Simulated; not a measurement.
SiOs, in the lowest among the structures calculated here: P2₁3 (No. 198), cP8; a = 4.743 Å, b = 4.743 Å, c = 4.743 Å, α = 90.00°, β = 90.00°, γ = 90.00°; Si 4a (0.837, 0.837, 0.837); Os 4a (0.126, 0.126, 0.126). The numbers are results of PBEsol (plane waves to 420 eV, PAW, scalar-relativistic), not measurements. Element references, the lowest calculated here: Si (Fd-3m), Os (P6₃/mmc).

Problem. What formation energy of this P2₁3 form of SiOs from the elements does PBEsol give?

Solution. -0.41 eV/atom.

Problem. Is it stable against the other phases calculated?

Solution. Yes: the most favourable decomposition, SiOs → 0.5 Os + 0.5 Si2Os (Os P6₃/mmc, Si2Os C2/m), costs 0.05 eV/atom.

Problem. Over what range of chemical potentials is SiOs stable among the phases calculated here? Give the corners of its window as Δμ = μ − μ(element).

Solution. 
```tsv
in equilibrium with	Δμ(Os) (eV)	Δμ(Si) (eV)
Os	0.00	-0.81
Si2Os	-0.19	-0.62
```

At every corner Σ nΔμ equals the formation energy, about -0.8 eV per formula unit; the corners carry the error of several atoms' energies, a few 0.01 eV.

This is the hull of the energies calculated here, no anion corrections; phases that were not calculated are missing from it. The Si2Os here is a C2/m cell, not the orthorhombic β-FeSi2 type in which OsSi2 is known; a lower-lying Si2Os would make the decomposition cost less and narrow the window on its Si-rich side. Values are rounded to 0.01 eV/atom. Spin-orbit coupling is missing from these energies, which matters for elements this heavy. The compounds carry no spin polarisation.
